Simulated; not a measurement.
A plane-wave DFT run (scalar-relativistic PAW potentials unless the input names others): input and command.

```yaml
crystal:
  lattice:
    - [2.733696242, 1.5783002612, 5.0381449162]
    - [-2.733696242, 1.5783002612, 5.0381449162]
    - [0.0, -3.1566005224, 5.0381449162]
  atoms:
    - { symbol: Li, position: [0.8333802494, 0.8333802494, 0.8333802494] }
    - { symbol: Li, position: [0.1666197506, 0.1666197506, 0.1666197506] }
    - { symbol: Mg, position: [0.3301407178, 0.0, 0.6698592822] }
    - { symbol: Mg, position: [0.0, 0.6698592822, 0.3301407178] }
    - { symbol: Mg, position: [0.5, 0.5, 0.5] }
    - { symbol: Mg, position: [0.6698592822, 0.3301407178, 0.0] }
basis:
  ecutwfc: 420
kpoints:
  mp_grid: { grid: [9, 9, 9] }
hamiltonian:
  xc: lda
scf:
  occupations: { method: gaussian, width: 0.1 }
  mixing: { algorithm: broyden, beta: 1.0, ndim: 1, preconditioner: none }
  max_iter: 75
output:
  forces: true
  eigenvalues: true
  stress: true
```

```bash
dft run input.yaml --threads 1 --pin off --max-ram 2560MiB --backend cpu --events-out ev --progress --plain --runs-dir out
```

Abridged log:
```
Pseudopotentials: kind: paw
Pseudopotential: Li, paw, valence charge 3, recommended cutoff 420 eV (normal)
Pseudopotential: Mg, paw, valence charge 10, recommended cutoff 420 eV (normal)
Functional definition: SPW92
Crystal: 6 atoms, lattice volume = 130.425 Å³
Basis set: ecut = 420 eV, 2549 PW (Γ)
Bands: 29, of which v1, the nominal top of the filled ones, is band 23 counted from 1 (22 counted from 0)
Symmetry: 6 space group operations
Space group: R32 (ITA 155), of the structure as read, at distance tolerance 5.1e-5 Å
k-points: 85 of 729 (time reversal used)
Initial density: superposition of atomic densities (neutral atoms: chi_scale 0, normalization atom), corrected by the library's trained network
Initial wavefunctions: pseudopotential atomic-orbital guess
Functional: x = slater, c = lda
SCF iter   1: F=—  HF=-8009.896192 eV  |F-HF|=—  |Δ(HF+E_count)|=         —  Δρ=5.84e-3  dr2=1.86e-2  ethr=1.77e-3  ⟨swp⟩=7.8  Hψ=11151  notcnv=0  defer=3
SCF iter   2: F=—  HF=-8009.877817 eV  |F-HF|=—  |Δ(HF+E_count)|=   1.84e-2  Δρ=2.83e-3  dr2=8.67e-3  ethr=4.05e-5  ⟨swp⟩=2.0  Hψ=5511  notcnv=0  defer=96  κ⁻¹=1.0e0(r=1)
SCF iter   3: F=—  HF=-8009.871161 eV  |F-HF|=—  |Δ(HF+E_count)|=   6.66e-3  Δρ=3.95e-4  dr2=7.68e-4  ethr=1.89e-5  ⟨swp⟩=2.0  Hψ=4325  notcnv=0  defer=96  κ⁻¹=1.0e0(r=1)
SCF iter   4: F=—  HF=-8009.871094 eV  |F-HF|=—  |Δ(HF+E_count)|=   6.64e-5  Δρ=4.33e-4  dr2=4.23e-4  ethr=1.67e-6  ⟨swp⟩=2.0  Hψ=4251  notcnv=0  defer=96  κ⁻¹=1.0e0(r=1)
SCF iter   5: F=—  HF=-8009.870897 eV  |F-HF|=—  |Δ(HF+E_count)|=   1.97e-4  Δρ=9.64e-5  dr2=1.89e-5  ethr=9.19e-7  ⟨swp⟩=2.0  Hψ=4324  notcnv=0  defer=96  κ⁻¹=1.0e0(r=1)
SCF iter   6: F=—  HF=-8009.870894 eV  |F-HF|=—  |Δ(HF+E_count)|=   2.90e-6  Δρ=6.05e-5  dr2=1.92e-5  ethr=4.11e-8  ⟨swp⟩=2.0  Hψ=4383  notcnv=0  defer=73  κ⁻¹=1.0e0(r=1)
SCF iter   7: F=—  HF=-8009.870889 eV  |F-HF|=—  |Δ(HF+E_count)|=   5.46e-6  Δρ=2.75e-5  dr2=3.03e-6  ethr=4.11e-8  ⟨swp⟩=2.0  Hψ=2799  notcnv=0  defer=69  κ⁻¹=1.0e0(r=1)
SCF iter   8: F=—  HF=-8009.870889 eV  |F-HF|=—  |Δ(HF+E_count)|=   9.44e-8  Δρ=2.62e-5  dr2=3.60e-6  ethr=6.58e-9  ⟨swp⟩=2.0  Hψ=4354  notcnv=0  defer=66  κ⁻¹=1.0e0(r=1)
SCF iter   9: F=—  HF=-8009.870888 eV  |F-HF|=—  |Δ(HF+E_count)|=   1.08e-6  Δρ=9.02e-6  dr2=4.27e-7  ethr=6.58e-9  ⟨swp⟩=2.0  Hψ=2796  notcnv=0  defer=66  κ⁻¹=1.0e0(r=1)
SCF iter  10: F=—  HF=-8009.870888 eV  |F-HF|=—  |Δ(HF+E_count)|=   3.14e-8  Δρ=9.62e-6  dr2=5.49e-7  ethr=9.29e-10  ⟨swp⟩=3.0  Hψ=4173  notcnv=0  defer=64  κ⁻¹=1.0e0(r=1)
SCF iter  11: F=—  HF=-8009.870888 eV  |F-HF|=—  |Δ(HF+E_count)|=   1.38e-7  Δρ=4.58e-6  dr2=1.36e-7  ethr=9.29e-10  ⟨swp⟩=2.0  Hψ=2773  notcnv=0  defer=64  κ⁻¹=1.0e0(r=1)
SCF iter  12: F=—  HF=-8009.870888 eV  |F-HF|=—  |Δ(HF+E_count)|=   4.21e-9  Δρ=4.47e-6  dr2=1.15e-7  ethr=2.17e-10  ⟨swp⟩=9.2  Hψ=10289  notcnv=0  κ⁻¹=1.0e0(r=1)
SCF iter  13: F=-8009.870888 eV  HF=-8009.870888 eV  |F-HF|=1.93e-8  |Δ(HF+E_count)|=   3.07e-8  Δρ=1.98e-6  dr2=2.53e-8  ethr=2.17e-10  ⟨swp⟩=4.0  Hψ=7164  notcnv=0
SCF 1 converged in 13 iterations: F = -8009.870888 eV  dr2 = 2.53e-8
SCF converged after 13 iterations
Stability not checked: this state was not tested for a lower state beside it, because the mixer in use, unlike msr1, does not test its closes by its own steps (another_mixer; see scf.mixing.algorithm and scf.lower_state_search)
Free energy (F): -8009.870888 eV
Harris-Foulkes:  -8009.870888 eV  (|F-HF|=1.93e-8)
Internal energy: -8009.856933 eV  (E = F + TS)
E sigma→0 (E₀):  -8009.863910 eV
Entropy (-TS):   -0.013955 eV (-2.326 meV/atom)
Fermi energy:    4.044344 eV
--- Forces (eV/Å), atoms counted from 1 ---
  atom   1  Li     0.00000000     0.00000000    -0.00281638
  atom   2  Li     0.00000000     0.00000000     0.00281638
  atom   3  Mg     0.00408458     0.00707470     0.00000000
  atom   4  Mg     0.00408458    -0.00707470     0.00000000
  atom   5  Mg     0.00000000     0.00000000     0.00000000
  atom   6  Mg    -0.00816916     0.00000000     0.00000000
--- Stress (GPa, compression-positive) ---
       -1.740551       0.000000       0.000000
        0.000000      -1.740551       0.000000
        0.000000       0.000000      -1.799599
  P = ⅓ Tr σ = -1.7602 GPa (-17.602 kbar)
```

One setting here is unusual or wrong in general: mixing far too strong (scf.mixing: not typed → {"algorithm": "broyden", "beta": 1.0, "ndim": 1, "preconditioner": "none"}). For this cell it did little harm to the result: the run converged in 13 SCF iterations (reference: 6) with an energy at zero smearing within 0.01 meV/atom of the reference's, pressure -1.76 GPa, largest force 0.008 eV/Å, no gap on the mesh. A reference run from the same start on usual settings converged with pressure -1.76 GPa, largest force 0.008 eV/Å, no gap on the mesh.

It took 40 s on 1 thread of Arm Neoverse V2, on a shared host, peak memory 0.45 GiB.